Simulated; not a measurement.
Ta$_{2}$O$_{5}$:
```
Ta2O5
1.0
    6.20972     0.00000     0.00000
    0.00000     7.32521     0.00000
    0.00000     0.00000     3.78839
Ta O
4 10
Direct
  0.22446   0.61908   0.00000
  0.72446   0.88092   0.00000
  0.77554   0.38092   0.00000
  0.27554   0.11908   0.00000
  0.19858   0.65640   0.50000
  0.69858   0.84360   0.50000
  0.80142   0.34360   0.50000
  0.30142   0.15640   0.50000
  0.50000   0.50000   0.00000
  0.00000   0.00000   0.00000
  0.38960   0.85983   0.00000
  0.88960   0.64017   0.00000
  0.61040   0.14017   0.00000
  0.11040   0.35983   0.00000
```

Relaxed with r²SCAN.

Give charges and volumes of the independent atoms from Bader basins, the unnamed program at the r²SCAN level (PAW).



```json
[
 {"atom": "Ta1", "Bader charge (e)": "+3.09", "Bader volume (Å³)": "9.1"},
 {"atom": "O5", "Bader charge (e)": "-1.19", "Bader volume (Å³)": "14.7"},
 {"atom": "O9", "Bader charge (e)": "-1.22", "Bader volume (Å³)": "14.5"},
 {"atom": "O11", "Bader charge (e)": "-1.28", "Bader volume (Å³)": "12.0"}
]
```

Space group Pbam. The start of the workflow was typed in or built on a structure type; the Crystallography Open Database copy checked does not list it. COD files the formula under space group No. 49, so this cell is another polymorph or a model. Whether it is the stable phase at ambient conditions was not checked. Symmetry was held in the r²SCAN relaxation; its stability against distortions is not shown here. The run is not spin-polarised. Scalar-relativistic: spin–orbit coupling is off unless named, which matters more the heavier the elements.

Potentials: the earlier of the program's two PAW sets. The files were generated under PBE; for other functionals the program regenerates the frozen cores, and for LDA and PBEsol the local potential too.
